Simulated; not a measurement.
Understanding AcSb in the WC-type structure from first principles

The computed numbers are results of r²SCAN, scalar-relativistic (no spin polarisation) in a plane-wave PAW code at 600 eV, Γ-centred 8×8×8 mesh, 0.05 eV Gaussian smearing; PAW files: the program's generated set soft_2.

The structure was built from a prototype; whether the compound forms in it isn't claimed.

The relaxed structure (symmetry read at 0.01 Å). It takes space group P-6m2 (No. 187, hexagonal). The conventional cell has a = 4.643 Å, b = 4.643 Å, c = 4.265 Å, α = 90.00°, β = 90.00°, γ = 120.00°. Around Ac (site symmetry -6m2) lie 6 Sb at 3.43 Å. Sb (site symmetry -6m2) is surrounded by 6 Ac at 3.43 Å. (Neighbours are counted to 15 % beyond the shortest distance.)

Question: Should it be a metal or an insulator?

Answer: Formal charges Ac³⁺, Sb³⁻ balance and leave closed shells on every ion, so a gap is expected, but the run's is only 0.02 eV, under the smearing width; semilocal functionals make gaps too small.

Question: How ionic is it?

Answer: Bader charges against formal ones: Ac +1.73 (+3), Sb −1.73 (−3). The cations give up 58 % of the formal charge; Bader charges stay under formal ones because the anions' density reaches into the cations' basins, the more so the higher the formal charge and the softer the anion.

Question: How stiff is it, in energy terms?

Answer: B0·V0 = 46.9 GPa × 39.83 Å³ = 11.65 eV/atom sets the scale: near the minimum ΔE ≈ ½ B0 V0 x², with x = V/V0 − 1, and a pressure of 0.5 GPa squeezes the volume by about 1 %. At the ends of the curve: x = −4.0 % predicts 9.5 meV/atom and the run gives 10.2; x = +7.0 % predicts 28.2 meV/atom and the run gives 25.2. The curve is steeper than the parabola on the compressed side and flatter on the expanded side: the bulk modulus rises with pressure.

All results together:

| Property | Result |
| --- | --- |
| Volume | 39.81 Å³/atom |
| Band gap | 0.02 eV (close to the smearing width) (band path included; the mesh alone gives 0.11 eV) |
| Smallest direct gap | 0.02 eV |
| Bader charges | Ac 1.73; Sb -1.73 e |
| f electrons (orthogonalised atomic orbitals) | Ac 0.40 |
| Formation energy from the elements (0 K, uncorrected) | -1.28 eV/atom |
| Bulk modulus (Birch–Murnaghan) | 47 GPa |

For elements this heavy, spin–orbit coupling would shift levels and gaps; it isn't included here. Spin–orbit coupling shifts the heavy anion's p levels by more than this gap and may close it.

Wall times with 2 atoms in the input, where recorded: r2SCAN fixed-volume relaxation (5 runs), 74 s to 2.2 min each; r2SCAN single point, 2.4 min. They ran on 2 threads (processor not recorded). Each time covers all that its run computed. The program was a development build.
